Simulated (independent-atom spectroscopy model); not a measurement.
X-ray reflectivity of WS₂ / InP / Al₂O₃

Simulated: specular X-ray reflectivity by Parratt recursion with Névot-Croce roughness and Henke factors; no beam divergence or background; θ is the grazing angle of incidence, not 2θ. Photon energy 17479.3 eV; layers from the top.

| layer | density (g/cm³) | thickness (nm) | roughness of its top (nm) |
| --- | --- | --- | --- |
| WS₂ | 6.64 | 2.45 | 0.41 |
| InP | 4.79 | 11.2 | 0.4 |
| Al₂O₃ | 3.95 | substrate | 0.98 |

(θ (°), log₁₀ R): (0.080, -0.03), (0.110, -0.05), (0.140, -0.44), (0.170, -1.06), (0.200, -1.49), (0.230, -1.69), (0.260, -1.86), (0.290, -2.07), (0.320, -2.27), (0.350, -2.41), (0.380, -2.53), (0.410, -2.67), (0.440, -2.83), (0.470, -2.98), (0.500, -3.12), (0.530, -3.24), (0.560, -3.39), (0.590, -3.55), (0.620, -3.72), (0.650, -3.87), (0.680, -4.02), (0.710, -4.19), (0.740, -4.36), (0.770, -4.52), (0.800, -4.67), (0.830, -4.80), (0.860, -4.91), (0.890, -5.00), (0.920, -5.06), (0.950, -5.11), (0.980, -5.14), (1.010, -5.18), (1.040, -5.22), (1.070, -5.26), (1.100, -5.30), (1.130, -5.35), (1.160, -5.41), (1.190, -5.48), (1.220, -5.56), (1.250, -5.64), (1.280, -5.74), (1.310, -5.84), (1.340, -5.95), (1.370, -6.06), (1.400, -6.19), (1.430, -6.32), (1.460, -6.47), (1.490, -6.62), (1.520, -6.77), (1.550, -6.93)

The reflectivity stays below one half from 0.14° on. Away from its ends the grid shows no minima deeper than 0.02 in log₁₀ R, and log₁₀ R is -6.9 at 1.55°.
